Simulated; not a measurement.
# Relaxing RaAu₃ (BiF3-type structure)

Computed with an electronic-structure code (plane waves, PAW, 600 eV cutoff): PBEsol, scalar-relativistic, no spin polarisation, Γ-centred 8×8×8 mesh, 0.05 eV Gaussian smearing; PAW files: the program's generated set soft_2.

The structure was built from a prototype; whether the compound forms in it isn't claimed.

The first cell:

```cif
data_structure
_symmetry_space_group_name_H-M 'P 1'
_symmetry_Int_Tables_number 1
_cell_length_a 5.5282
_cell_length_b 5.5282
_cell_length_c 5.5282
_cell_angle_alpha 60.000
_cell_angle_beta 60.000
_cell_angle_gamma 60.000
_cell_volume 119.46
loop_
_atom_site_label
_atom_site_type_symbol
_atom_site_fract_x
_atom_site_fract_y
_atom_site_fract_z
_atom_site_occupancy
Ra1 Ra 0.00000 0.00000 0.00000 1
Au1 Au 0.50000 0.50000 0.50000 1
Au2 Au 0.25000 0.25000 0.25000 1
Au3 Au 0.75000 0.75000 0.75000 1
```

The first steps of the search for zero pressure:

```tsv
run	level	k-mesh	kind	V (Å³/atom)	P (GPa)	gap on the mesh (eV)
1	PBEsol	8×8×8	fixed cell	29.87	-6.6	metal
2	PBEsol	8×8×8	fixed cell	28.56	-5.6	metal
```

(1) At which volume does PBEsol reach zero pressure?

Answer:

(1) 24.88 Å³/atom, about 16.7 % under the start.

The steps that followed:

```tsv
run	level	k-mesh	kind	V (Å³/atom)	P (GPa)	E − E(final) (meV/atom)	gap on the mesh (eV)
3	PBEsol	8×8×8	fixed cell	27.13	-4.1	31.5	metal
4	PBEsol	8×8×8	fixed cell	25.78	-1.9	5.6	metal
5	PBEsol	8×8×8	fixed cell	24.83	0.1	0.0	metal
6	PBEsol	8×8×8	fixed cell	24.88	0.0	0.0	metal
```

The cell is relaxed to zero pressure at this level.

The final structure (symmetry read at 0.01 Å). It takes space group Fm-3m (No. 225, cubic). The conventional cell has a = 7.356 Å, b = 7.356 Å, c = 7.356 Å, α = 90.00°, β = 90.00°, γ = 90.00°. Around Ra (site symmetry m-3m) lie 8 Au at 3.19 Å. Au (site symmetry m-3m) is surrounded by 8 Au at 3.19 Å. Around Au (site symmetry -43m) lie 4 Ra at 3.19 Å and 4 Au at 3.19 Å. (Shells end 15 % past the nearest neighbour.)

At the final geometry the gap, band path included, is zero (metallic). The equation of state gives B0 = 59 GPa and B0′ = 5.6. Against the elements' standard states, run alike and uncorrected, the formation energy is -0.14 eV/atom. The runs in the table took roughly 2.1 core-minutes.

**Why it comes out so.**

The calculation's cell holds 77 valence electrons, an odd number. Without magnetic order each band takes two, so one stays part-filled and the crystal must be a metal.

No spin–orbit coupling, a notable omission for heavy elements.
